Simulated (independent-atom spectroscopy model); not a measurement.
Peak areas are calculated for a homogeneous solid (computed cross sections, dipole angular factors, TPP-2M paths, tabulated binding energies of the elements, no chemical shifts). The TPP-2M gap parameter is 6 eV. Listed are full shells bound by more than 14 eV, with kinetic energy above 150 eV and area above 1 % of the strongest (a doublet is listed only if both partners pass the cuts on binding and kinetic energy, and then whole if its stronger partner passes 1 %); Auger lines and the 2s levels of N, O and F are left out, and shallow levels are bands in real solids. Conditions: photon energy 1253.6 eV, 54.7° between source and analyser; density 2.1 g/cm³.

Q: Every element of the compound shows at least one peak. Which elements are present, and in what ratio?

| binding energy (eV) | relative intensity |
| --- | --- |
| 188.0 | 32.6 |
| 401.6 | 100.0 |

In this model the signal per atom, relative to the largest, is 0.326 for the peak at 188.0, 1.00 for the peak at 401.6.

A: BN. Assignments: 188.0 B 1s, 401.6 N 1s. Intensity over signal per atom gives B 32.6/0.326 ≈ 100, N 100.0/1.00 ≈ 100, in the ratio 1 : 1.
